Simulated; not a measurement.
Input:

LaMoN$_{3}$:
```cif
data_La6Mo6N18
_chemical_formula_sum 'La6 Mo6 N18'
_space_group_name_H-M_alt 'R3c :H'
_space_group_IT_number 161
_space_group_name_Hall 'R 3 -2"c'
_cell_length_a 5.65037
_cell_length_b 5.65037
_cell_length_c 13.77503
_cell_angle_alpha 90.000
_cell_angle_beta 90.000
_cell_angle_gamma 120.000
loop_
_atom_site_label
_atom_site_type_symbol
_atom_site_symmetry_multiplicity
_atom_site_Wyckoff_symbol
_atom_site_fract_x
_atom_site_fract_y
_atom_site_fract_z
_atom_site_occupancy
La1 La 6 a 0.00000 0.00000 0.24212 1
Mo1 Mo 6 a 0.00000 0.00000 0.48964 1
N1 N 18 b 0.11243 0.33243 0.09552 1
```
(The calculation used a cell of 10 atoms; values per cell refer to that cell.)

This is the PBEsol-relaxed structure.

Q: All from DFT-PBEsol with PAW potentials, unless another level is named. Predict the largest static χ(2) component.

A: 360 pm/V.

Q: Predict the static dielectric constant ε0 (ions relaxed, cell fixed).

A: 98.5 (xx = yy), 32.3 (zz).

Q: What about the electronic dielectric constant ε∞ (DFPT)?

A: 16.5 (xx = yy), 12.1 (zz).

Q: Give the Born charges (a third of the trace).

A: La +4.49, Mo +8.40, N -4.30 e.

The workflow started from a Materials Project entry (that database holds measured and hypothetical structures alike); the Crystallography Open Database copy checked does not list it. Whether it is the stable phase at ambient conditions was not checked. Symmetry was held in the PBEsol relaxation; phonons on a q-mesh show no instability. The run is not spin-polarised. Spin–orbit coupling is left out wherever it is not named.

Potentials: the later of the program's two PAW sets.
